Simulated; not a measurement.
The slice is one period of a (100) plane through atoms; its size isn't given.

These are LDA (plane waves to 420 eV, PAW, scalar-relativistic) values and carry that method's errors. These are valence fields of a PAW run, semicore shells included where kept as valence: close to a nucleus they are smooth pseudo fields.

```
|998532100123589|
|886431000013468|
|654321000012345|
|433210000001233|
|221100000000112|
|100000011000000|
|000001122110000|
|000012233221000|
|000122344322100|
|000123444432100|
|000123444432100|
|000112334321100|
|000012222221000|
|111011111111011|
|221100000000112|
|433210000001233|
|654321000012345|
|886431000013468|
|998532100123589|
|998642100124689|
```
Scale: ten equal steps from -1.21 (start of '0') to 0.91 (end of '9'), in the order '0123456789'. Values: log₁₀ of the valence density in e/Å³. The map has 15 points along u (one character each, u = 0 at the left) and 20 along v (v = 0 in the bottom row). The scale is logarithmic, as a density can span decades between atoms and voids.

```
|xx+@%#-..-#%@+x|
|-+%@%*-..-*%@%+|
|@@@%#=.  .=#%@@|
|%%%#=.    .=#%%|
|##+-.      .-+#|
|--:  .-==-.  :-|
|..  :=#%%#=:  .|
|   .=%@@@@%=.  |
|   :*@@@@@@*:  |
|  .-#@@@@@@#-. |
|  .-#@@@@@@#-. |
|   :+%@@@@%+:  |
|....-*%@@%*-...|
|-::..-+**+-..::|
|*+=:. .::. .:=+|
|###*-.    .-*##|
|@@%#*-    -*#%@|
|-+%%#+:  :+#%%+|
|xx+@%#-..-#%@+x|
|xx-@%#=..=#%@-x|
```
Scale: ten equal steps from 0.11 (start of ' ') to 0.47 (end of '@'), in the order ' .:-=+*#%@'. Values: electron localisation function (ELF). The map has 15 points along u (one character each, u = 0 at the left) and 20 along v (v = 0 in the bottom row). Points within 0.5 Å of a nucleus are blanked (x), as the pseudised field means little there.

### Question
Which relaxed crystal do these maps come from?
A. WP₂ (space group C2/m)
B. TaSb₂ (space group C2/m)
C. Bi₂Pd (space group C2/m)

### Answer
C, Bi₂Pd (space group C2/m). Atoms on the slice: Bi at (0.00, 0.00)

All were relaxed with their symmetry unable to fall. At this level the bands of TaSb2 touch or barely overlap. Bi2Pd is run without spin polarisation. Spin-orbit coupling is left out. TaSb2 is run without spin polarisation. The relaxation of Bi2Pd began in P-1 and ended in this group. This structure of TaSb2 comes from the Materials Project and wasn't matched to a measured cell, so whether it has been observed is unchecked. WP2 is run without spin polarisation.
